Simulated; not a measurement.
VGe2P4:
```
CELL_PARAMETERS angstrom
      3.56975     0.00000     0.00000
     -1.78487     3.09149     0.00000
      0.00000     0.00000    45.00000
ATOMIC_POSITIONS crystal
  P  0.33333 0.66667 0.39439
  Ge 0.66667 0.33333 0.41856
  P  0.66667 0.33333 0.47062
  V  0.00000 0.00000 0.50000
  P  0.66667 0.33333 0.52938
  Ge 0.66667 0.33333 0.58144
  P  0.33333 0.66667 0.60561
```
The run is spin-polarised; directions of the spins, atom by atom: 0 0 0 ↑ 0 0 0.
The layer is periodic in x and y and isolated along z.

Relaxed with PBE. Special points in fractions of this cell's reciprocal vectors: Γ (0.000, 0.000, 0.000); M (0.500, 0.000, 0.000); K (0.333, 0.333, 0.000).

**Question.** List the band energies nearest the Fermi level at these points for the unnamed program at the PBE level (PAW).

**Answer.** In eV from the Fermi level; about four levels below and three above (degenerate sets whole), none deeper than 8.9 eV; points with the same levels are listed once.

| k | below | above |
|---|---|---|
| Γ ↑ | -0.63 -0.63 -0.56 -0.56 -0.04 | 2.35 2.50 2.58 2.58 |
| M ↑ | -1.75 -1.17 -1.06 -0.69 | 0.63 0.84 1.35 |
| K ↑ | -1.83 -1.64 -1.62 -0.22 | 0.02 0.87 1.81 |
| Γ ↓ | -0.60 -0.60 -0.42 -0.42 | 0.81 2.50 2.51 |
| M ↓ | -2.06 -1.55 -1.03 -1.02 | 0.03 1.40 1.53 |
| K ↓ | -2.39 -1.75 -1.59 -1.57 | 0.52 1.22 1.36 |

Space group P-6m2 (MA2Z4 (prismatic core, outer Z over the empty site)-type). The layer was typed in or built on a layer type; whether it exists free-standing was not checked. The PBE relaxation kept the symmetry of its start; its stability against distortions is not shown here. Magnetic state: ferromagnetic, the only order run, not a proven ground state. The cell computed holds one magnetic atom, so no antiferromagnetic order was within reach. Spin–orbit coupling is left out wherever it is not named.

Potentials: the later of the program's two PAW sets.
